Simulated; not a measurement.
The cell below derives from a database structure.

Input and command of a plane-wave DFT calculation:

```yaml
crystal:
  lattice:
    - [4.074069199, 2.3521649487, 3.3488947874]
    - [-4.074069199, 2.3521649487, 3.3488947874]
    - [0.0, -4.7043298975, 3.3488947874]
  atoms:
    - { symbol: Sr, position: [0.9998682892, 0.4901924025, 0.4901924025] }
    - { symbol: Sr, position: [0.4901924025, 0.4901924025, 0.9998682892] }
    - { symbol: Sr, position: [0.4901924025, 0.9998682892, 0.4901924025] }
    - { symbol: Bi, position: [0.0177395046, 0.0177395046, 0.0177395046] }
    - { symbol: P, position: [0.5020074014, 0.5020074014, 0.5020074014] }
basis:
  ecutwfc: 420
kpoints:
  mp_grid: { grid: [6, 6, 6] }
hamiltonian:
  xc: pbe
scf:
  occupations: { method: gaussian, width: 0.1 }
output:
  forces: true
  stress: true
  eigenvalues: true
relax:
  adjacent_minimum: "off"
  f_tol: 0.01
  max_steps: 80
  cell: { stress_tol: 0.05 }
```

```bash
dft run input.yaml --threads 1 --pin off --max-ram 2560MiB --backend cpu --events-out ev --progress --plain --runs-dir out
```

Processor: Arm Neoverse N1, 1 thread, on a host shared with other jobs.

How long does it run, and how much memory does it take?

About 77 s, peak memory 0.45 GiB. It solves 30 bands at 32 k points (after reduction by symmetry) with about 3767 plane waves (on the last cell), in 12 SCF iterations over 2 ionic steps.
